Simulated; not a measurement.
**RaSe in the CsCl-type structure**

Method: LDA, scalar-relativistic; no spin polarisation; PAW, 600 eV, Γ-centred 8×8×8 mesh, 0.05 eV Gaussian smearing; PAW files: the program's generated set soft_2.

```
Ra Se
1.0
     3.98627    0.00000    0.00000
     0.00000    3.98627    0.00000
     0.00000    0.00000    3.98627
Ra Se
1 1
Direct
  0.00000 0.00000 0.00000
  0.50000 0.50000 0.50000
```

This is a trial structure: the heavier alkaline earths' oxides and chalcogenides take the rock-salt structure.

At this volume the pressure is -0.52 GPa; it isn't quite the equilibrium of this level of theory.

Path: Γ–X–M–Γ–R–X | R–M, with Γ = (0.000, 0.000, 0.000), X = (0.000, 0.500, 0.000), M = (0.500, 0.500, 0.000), R = (0.500, 0.500, 0.500) in reciprocal vectors of the calculation's cell.

Question: Is it a metal or an insulator, and if it has a gap, where are the band edges on this path?

Answer: An insulator with a gap of 1.43 eV on the path, the valence band topping at Γ and the conduction band bottoming at Γ; the smallest direct gap is 1.43 eV.

Levels between -4 and 3 eV from the Fermi level at the path's named points:
```tsv
point	below E_F (eV)	above E_F (eV)
Γ	-0.71 -0.71 -0.71	0.71 0.71 1.75
X	-3.91 -1.37 -1.37	1.80
M	-1.90 -1.90 -0.74	1.05 2.56
R	-3.49 -3.49 -3.49
```

Formal charges Ra²⁺, Se²⁻ balance and leave closed shells on every ion, so a band insulator is expected, and the gap is 1.43 eV.

Semilocal functionals underestimate band gaps, commonly by a third or more. Spin–orbit coupling, which matters for such heavy elements, is left out.

The LDA single point behind this (2 atoms in its input) took 7.6 s (wall time) on 4 threads (processor not recorded). The program was a development build.
